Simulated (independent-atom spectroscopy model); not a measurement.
**X-ray reflectivity of AlAs / Co / HfN / SiO₂**

Calculated: specular X-ray reflectivity by Parratt recursion with Névot-Croce roughness and Henke factors; no beam divergence or background; θ is the grazing angle of incidence, not 2θ. Photon energy 10000 eV; layers from the top.

```
layer  density (g/cm³)  thickness (nm)  roughness of its top (nm)
 AlAs             3.22            35.1                        0.5
   Co             8.73            10.5                        0.9
  HfN            11.78            51.6                        0.2
 SiO₂              2.2       substrate                        0.7
```

(θ (°), log₁₀ R): (0.060, -0.01), (0.070, -0.01), (0.080, -0.01), (0.090, -0.01), (0.100, -0.01), (0.110, -0.01), (0.120, -0.01), (0.130, -0.02), (0.140, -0.02), (0.150, -0.02), (0.160, -0.02), (0.170, -0.03), (0.180, -0.04), (0.190, -0.06), (0.200, -0.11), (0.210, -0.40), (0.220, -0.39), (0.230, -0.15), (0.240, -0.14), (0.250, -0.21), (0.260, -0.34), (0.270, -0.33), (0.280, -0.24), (0.290, -0.21), (0.300, -0.24), (0.310, -0.32), (0.320, -0.47), (0.330, -0.62), (0.340, -0.68), (0.350, -0.75), (0.360, -0.89), (0.370, -1.08), (0.380, -1.32), (0.390, -1.59), (0.400, -1.97), (0.410, -2.24), (0.420, -1.98), (0.430, -1.71), (0.440, -1.63), (0.450, -1.57)

The reflectivity stays below one half from 0.31° on. Away from its ends the grid shows 3 minima deeper than 0.02 in log₁₀ R, and log₁₀ R is -1.6 at 0.45°. Above the critical angle this step would barely resolve the fastest fringes.
